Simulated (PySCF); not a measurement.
A molecule has these computed properties:

```
Property                                                                                             Result
-----------------------------------------------------------------------------------------------  ----------
orbital gap (PBE/def2-TZVPD, PySCF; gas phase, geometry PBE0-D3(BJ)/def2-TZVP)                      2.95 eV
mean static polarisability (PBE/def2-TZVPD, PySCF; gas phase, geometry PBE0-D3(BJ)/def2-TZVP)    40.9 bohr³
orbital gap (ωB97X/def2-TZVPD, PySCF; gas phase, geometry PBE0-D3(BJ)/def2-TZVP)                    8.67 eV
highest occupied level (PBE/def2-TZVPD, PySCF; gas phase, geometry PBE0-D3(BJ)/def2-TZVP)         -12.15 eV
highest occupied level (ωB97X/def2-TZVPD, PySCF; gas phase, geometry PBE0-D3(BJ)/def2-TZVP)       -15.08 eV
mean static polarisability (ωB97X/def2-TZVPD, PySCF; gas phase, geometry PBE0-D3(BJ)/def2-TZVP)  41.0 bohr³
```

Q: To which candidate do these values belong?
(A) C2H6Mg (SMILES [CH3][Mg][CH3])
(B) C2H3I (SMILES C=CI)
(C) CH3Mg+ (SMILES [CH3][Mg+])
(D) H2MgS (SMILES [MgH][SH])

A: C, CH3Mg+ (SMILES [CH3][Mg+]). The others differ: C2H6Mg (SMILES [CH3][Mg][CH3]) has highest occupied level -8.82 eV (ωB97X/def2-TZVPD, PySCF; gas phase, geometry TPSSh-D3(BJ)/def2-TZVP) and mean static polarisability 55.7 bohr³ (ωB97X/def2-TZVPD, PySCF; gas phase, geometry TPSSh-D3(BJ)/def2-TZVP); C2H3I (SMILES C=CI) has highest occupied level -6.06 eV (PBE/def2-TZVPD, PySCF; gas phase, geometry B3LYP-D3(BJ)/def2-TZVP) and mean static polarisability 63.8 bohr³ (PBE/def2-TZVPD, PySCF; gas phase, geometry B3LYP-D3(BJ)/def2-TZVP); H2MgS (SMILES [MgH][SH]) has highest occupied level -5.93 eV (PBE/def2-TZVPD, PySCF; gas phase, geometry B3LYP-D3(BJ)/def2-TZVP) and orbital gap 4.30 eV (PBE/def2-TZVPD, PySCF; gas phase, geometry B3LYP-D3(BJ)/def2-TZVP).
